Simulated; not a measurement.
Two runs on HfC

The cell is the one relaxed in the Materials Project (mp-21075), not relaxed further here; entries there can be hypothetical. The listed cell was then made from it by scaling, straining or moving an atom.

First run: DFT, LDA, all-electron LAPW, scalar-relativistic.

Command: `dft run input.yaml --threads 1 --pin off --max-ram 2048MiB --backend cpu --events-out ev --progress --plain --runs-dir out` The run took about 25 s on 1 thread of a shared machine.

```yaml
crystal:
  lattice:
    - [0.0, 2.3324845805, 2.3324845805]
    - [2.3324845805, 0.0, 2.3324845805]
    - [2.3324845805, 2.3324845805, 0.0]
  atoms:
    - { symbol: Hf, position: [0.0, 0.0, 0.0] }
    - { symbol: C, position: [0.5, 0.5, 0.5] }
kpoints:
  mp_grid: { grid: [14, 14, 14] }
scf:
  occupations: { method: fermi_dirac, width: 0.05 }
hamiltonian:
  xc: lda
  pseudopotentials: { kind: all_electron, lapw: { basis_error: 0.0005 } }
output:
  forces: true
  stress: true
  eigenvalues: true
```

Result: converged; pressure -13.85 GPa; no gap on the k mesh; 10 SCF iterations.

No spin–orbit coupling, which matters for the heavy atoms here.

The input is then changed:

```diff
@@ -8,9 +8,9 @@
     - { symbol: C, position: [0.5, 0.5, 0.5] }
 kpoints:
-  mp_grid: { grid: [14, 14, 14] }
+  mp_grid: { grid: [5, 5, 5] }
 scf:
   occupations: { method: fermi_dirac, width: 0.05 }
 hamiltonian:
-  xc: lda
+  xc: revpbe
   pseudopotentials: { kind: all_electron, lapw: { basis_error: 0.0005 } }
 output:
```

(1) What does the second run give?

## Answers

(1) It converged; pressure 1.59 GPa; no gap on the k mesh; 8 SCF iterations.
